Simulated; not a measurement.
Ga:
```
Ga
1.0
    0.00000     2.87928     2.87928
    2.87928     0.00000     2.87928
    2.87928     2.87928     0.00000
Ga
2
Cartesian
  0.00000   0.00000   0.00000
  1.43964   1.43964   1.43964
```

Relaxed with PBEsol. Special points in fractions of this cell's reciprocal vectors: Γ (0.000, 0.000, 0.000); X (0.500, 0.000, 0.500); U (0.625, 0.250, 0.625); K (0.375, 0.375, 0.750); L (0.500, 0.500, 0.500); W (0.500, 0.250, 0.750).

### Question
List the band energies nearest the Fermi level at these points for PBEsol (plane waves, PAW).

### Answer
In eV from the Fermi level; about four levels below and three above (degenerate sets whole), none deeper than 8.9 eV; … stands for higher levels left out; points with the same levels are listed once.

```json
[
 {"k": "Γ", "below": "–", "above": "2.94 2.94 2.94"},
 {"k": "X", "below": "-5.55 -5.55 -0.51 -0.51", "above": "2.85 2.85 …"},
 {"k": "U", "below": "-5.95 -4.97 -2.02 -0.02", "above": "3.31 6.36 9.85"},
 {"k": "L", "below": "-7.30 -4.76", "above": "1.38 1.38 3.23"},
 {"k": "W", "below": "-5.39 -5.39 -1.55 -1.55", "above": "6.69 6.69 …"}
]
```

Space group Fd-3m (diamond). The start of the workflow was typed in or built on a structure type; neither database checked (COD, Materials Project) lists it. It is not the phase usual at ambient conditions (space group No. 64). The cell was relaxed with PBEsol under the symmetry of its start. At this level the phase is mechanically unstable. The volume moved by -22 % from the start of the relaxation. Scalar-relativistic: spin–orbit coupling is off unless named, which matters more the heavier the elements.

Potentials: the earlier of the program's two PAW sets. The files were generated under PBE; for other functionals the program regenerates the frozen cores, and for LDA and PBEsol the local potential too.
